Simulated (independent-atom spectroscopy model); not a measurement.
# Neutron scattering length density of Al₂FeO₄

Material: Al₂FeO₄, density 4.256 g/cm³ (from a cell in the Crystallography Open Database). Computed from tabulated neutron scattering lengths and cross sections; absorption goes as the wavelength, and magnetic scattering is left out.

Wavelength 0.5 Å.

| Item | Value |
| --- | --- |
| Scattering length density | 5.84 × 10⁻⁶ Å⁻² |
| Critical q | 0.0171 Å⁻¹ |
| Absorption coefficient | 0.0124 cm⁻¹ |
| Incoherent coefficient | 0.00614 cm⁻¹ |
| N × coherent cross section (no crystal structure) | 0.459 cm⁻¹ |
| 1/e length, absorption and incoherent | 539 mm |
| X-ray scattering length density at Cu Kα (rₑNΣf₁, Henke) | 34.7 × 10⁻⁶ Å⁻² |
